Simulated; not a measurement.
La2WN4 (I4/mmm), relaxed with PBE (plane waves, PAW): a = b = 3.9961 Å, c = 12.7517 Å, α = β = γ = 90.00°.

```
Property              Result
--------------------  ------
ΔH_f (eV/atom)         -1.10
B₀ by P(V) fit (GPa)     190
```

**Question.** The same phase is relaxed and computed with r²SCAN in the same code. What are the cell and these values now?

**Answer.** a = 3.9784 Å, b = 3.9784 Å, c = 12.7484 Å, α = 90.00°, β = 90.00°, γ = 90.00°.

ΔH_f (eV/atom): -1.32
B₀ by P(V) fit (GPa): 202

Typed or built starts, not in the databases checked: La2WN4, I4/mmm (W on 2a, La on 4e, N on 4c, N on 4e). Began spin-polarised and lost the moments: La2WN4, I4/mmm (W on 2a, La on 4e, N on 4c, N on 4e) with PBE; La2WN4, I4/mmm (W on 2a, La on 4e, N on 4c, N on 4e) with r²SCAN. All cells were relaxed under the symmetry of their starts (and spin orders); stability against distortions was not tested throughout. Spin–orbit coupling is left out wherever it is not named.

Potentials: the earlier of the program's two PAW sets. The files were generated under PBE; for other functionals the program regenerates the frozen cores, and for LDA and PBEsol the local potential too.

The program is a plane-wave DFT code.

Formation energies count from the lowest solids of the elements computed at the same level, not from gases.
